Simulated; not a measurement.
Problem. LaMg₃ in space group Fm-3m (No. 225; La on 4a, Mg on 4b, Mg on 8c) is relaxed with r²SCAN in a plane-wave PAW code. What lattice parameters of the conventional cell result?

Solution. a = 7.502 Å.

The workflow started from a Materials Project entry (that database holds measured and hypothetical structures alike); the Crystallography Open Database files this formula in space group No. 225, but the cells were not matched. Whether it is the stable phase at ambient conditions was not checked. Symmetry was held in the r²SCAN relaxation; its stability against distortions is not shown here. Scalar-relativistic: spin–orbit coupling is off unless named, which matters more the heavier the elements.

Potentials: the later of the program's two PAW sets.
